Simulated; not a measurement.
LaAlO$_{3}$:
Space group Pm-3m (No. 221); a = b = c = 3.7715 Å, α = β = γ = 90.00°

```csv
atom,site,symmetry,x,y,z
La,1b,m-3m,0.5000,0.5000,0.5000
Al,1a,m-3m,0.0000,0.0000,0.0000
O,3d,4/mm.m,0.0000,0.0000,0.5000
```

Relaxed with PBEsol. DFT-PBEsol with PAW potentials gives a gap of 3.45 eV.

### Question
What gap does HSE06 give on the same cell (PAW)?

### Answer
4.89 eV, 1.44 eV more. The hybrid was solved on a coarser mesh and at special points; its gap is the smallest among all of these.

```csv
k,v1 PBEsol,c1 PBEsol,v1 HSE06,c1 HSE06
Γ,-0.09,3.45,-0.15,4.89
R,0.00,4.55,?,?
M,-0.02,4.39,?,?
X,-1.09,4.37,?,?
```

### Question
Top valence (v1) and lowest conduction level (c1) in eV from each method's valence maximum (which need not be a listed point): supply the withheld HSE06 values.

### Answer

- R, v1 HSE06: 0.00
- R, c1 HSE06: 7.21
- X, v1 HSE06: -1.21
- X, c1 HSE06: 7.25
- M, v1 HSE06: -0.06
- M, c1 HSE06: 7.30

Cost on shared cores: the PBEsol run (SCF on a 7×7×7 mesh, then bands and DOS) about 7 core-seconds (a rough figure), the HSE06 run (SCF on 4×4×4, then a few points) roughly 28 core-seconds; the tasks are unlike.

This is a known high-temperature phase of the composition, computed here at zero pressure and temperature. The PBEsol relaxation kept the symmetry of its start. At this level the phase is dynamically unstable (imaginary phonons). Scalar-relativistic: spin–orbit coupling is off unless named, which matters more the heavier the elements.

Potentials: the earlier of the program's two PAW sets. The files were generated under PBE; for other functionals the program regenerates the frozen cores, and for LDA and PBEsol the local potential too.
